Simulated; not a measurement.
Os:
```yaml
crystal:
  lattice:
    - [0.00000, 2.75054, 2.75054]
    - [2.75054, 0.00000, 2.75054]
    - [2.75054, 2.75054, 0.00000]
  atoms:
    - { symbol: Os, position: [0.00000, 0.00000, 0.00000] }
    - { symbol: Os, position: [0.25000, 0.25000, 0.25000] }
```

Relaxed with PBEsol.

Decompose the optical modes at the zone centre into irreducible representations, and say which are infrared and Raman allowed.

Point group m-3m: Γ_opt = T2g. Infrared: none. Raman: T2g.

Assign frequencies (DFPT, DFT-PBEsol with PAW potentials).

T2g 245 cm⁻¹.

Space group Fd-3m (diamond). The start of the workflow was typed in or built on a structure type; neither database checked (COD, Materials Project) lists it. It is not the phase usual at ambient conditions (space group No. 194). Symmetry was held in the PBEsol relaxation; of distortions, only those at the zone centre were tested. No spin polarisation was allowed. As this level gives no gap, phonon frequencies hold no LO–TO term and depend on the k-mesh and smearing (Fermi–Dirac, 0.1 eV here). Scalar-relativistic: spin–orbit coupling is off unless named, which matters more the heavier the elements.

Potentials: the earlier of the program's two PAW sets. The files were generated under PBE; for other functionals the program regenerates the frozen cores, and for LDA and PBEsol the local potential too.
